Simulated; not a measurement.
Energy over volume and axial ratio for SnS (rock salt)

SnS (rock salt)

```xyz
2
Lattice="0.0000 2.9244 2.9244 2.9244 0.0000 2.9244 2.9244 2.9244 0.0000" Properties=species:S:1:pos:R:3 pbc="T T T"
Sn     2.9244     2.9244     2.9244
S      0.0000     0.0000     0.0000
```

Grid over V/V₀ and (c/a)/(c/a)₀, subscript 0 meaning the relaxed cell; the conventional c axis lies along z; no internal relaxation.

Calculation: PBE (plane waves to 420 eV, PAW, scalar-relativistic). k mesh 10×10×10 (Γ-centred), Fermi-Dirac smearing 0.05 eV. Energies are smeared free energies. Stress and pressure are positive under compression. With partly filled bands, the response to shear is sensitive to the k mesh, so small differences along c/a are uncertain. At this level the bands of SnS touch or barely overlap. SnS was relaxed with its symmetry unable to fall. The relaxation of SnS began in P3_121 and ended in this group. This is one of several known forms of SnS; the measured ambient cells at hand have space group No. 62. The zero of ΔE is the relaxed starting cell.

ΔE (meV/atom), with V/V₀ across and (c/a)/(c/a)₀ down:

```
(c/a)/(c/a)₀ \ V/V₀  0.960  0.973  0.987  1.000  1.013  1.027  1.040
-------------------  -----  -----  -----  -----  -----  -----  -----
0.920                   59     53     48     46     44     44     46
0.947                   29     24     21     19     19     20     23
0.973                   12      8      5      4      5      7     10
1.000                    7      3      1      0      1      3      6
1.027                   12      8      5      4      4      6     10
1.053                   25     20     17     15     15     16     19
1.080                   44     38     34     32     31     31     33
```

P (GPa), with V/V₀ across and (c/a)/(c/a)₀ down:

```csv
(c/a)/(c/a)₀ \ V/V₀,0.960,0.973,0.987,1.000,1.013,1.027,1.040
0.920,3.5,2.6,1.8,1.0,0.3,-0.4,-1.0
0.947,2.9,2.0,1.2,0.4,-0.3,-0.9,-1.6
0.973,2.5,1.7,0.9,0.1,-0.6,-1.2,-1.9
1.000,2.4,1.5,0.7,0.0,-0.7,-1.3,-2.0
1.027,2.5,1.6,0.8,0.1,-0.6,-1.3,-1.9
1.053,2.8,1.9,1.1,0.4,-0.3,-1.0,-1.6
1.080,3.2,2.4,1.6,0.8,0.1,-0.6,-1.2
```

What the scan shows:

| Property | Value |
|---|---|
| Shear modulus C′ = (C11 − C12)/2 (fit, atoms clamped) | 57 GPa |
| Lowest place on the grid | V/V₀ = 1.000, (c/a)/(c/a)₀ = 1.000 (0 meV/atom) |
| Highest place on the grid | V/V₀ = 0.960, (c/a)/(c/a)₀ = 0.920 (59 meV/atom) |

(Under strain, the slope of the energy per volume gives the stress and its curvature an elastic modulus.)
